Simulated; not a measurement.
NbCuN$_{2}$:
Space group R-3m, hexagonal axes (No. 166); a = b = 3.1450 Å, c = 17.3448 Å, α = β = 90.00°, γ = 120.00°

```csv
atom,site,symmetry,x,y,z
Nb,3b,-3m,0.0000,0.0000,0.5000
Cu,3a,-3m,0.0000,0.0000,0.0000
N,6c,3m,0.0000,0.0000,0.1057
```
(The calculation used a cell of 4 atoms; values per cell refer to that cell.)

Relaxed at zero pressure with r²SCAN in a plane-wave PAW code.

Problem. The volume is raised by 6 % and shape and atoms relax at that volume. What pressure results, and how do the axes share the change?

Solution. -10.8 GPa; a 2.3 %, b 2.3 %, c 1.3 %; the energy rises by 26 meV/atom.

Problem. The gap sampled on the k-mesh is 0.45 eV before. And after?

Solution. 0.52 eV.

Problem. Give the new structure.

Solution. 
Space group R-3m, hexagonal axes (No. 166); a = 3.216 Å, b = 3.216 Å, c = 17.578 Å, α = 90.00°, β = 90.00°, γ = 120.00°

```json
[
 {"atom": "Nb", "site": "3b", "symmetry": "-3m", "x": "0.0000", "y": "0.0000", "z": "0.5000"},
 {"atom": "Cu", "site": "3a", "symmetry": "-3m", "x": "0.0000", "y": "0.0000", "z": "0.0000"},
 {"atom": "N", "site": "6c", "symmetry": "3m", "x": "0.0000", "y": "0.0000", "z": "0.1066"}
]
```

The phase is kept; no other phase was compared at this pressure.

The start of the workflow was typed in or built on a structure type; neither database checked (COD, Materials Project) lists it. Its standing as an ambient phase is unchecked. The cell was relaxed with r²SCAN under the symmetry of its start; its stability against distortions is not shown here. The workflow began spin-polarised and lost its moments. Scalar-relativistic: spin–orbit coupling is off unless named, which matters more the heavier the elements.

Potentials: the earlier of the program's two PAW sets. The files were generated under PBE; for other functionals the program regenerates the frozen cores, and for LDA and PBEsol the local potential too.
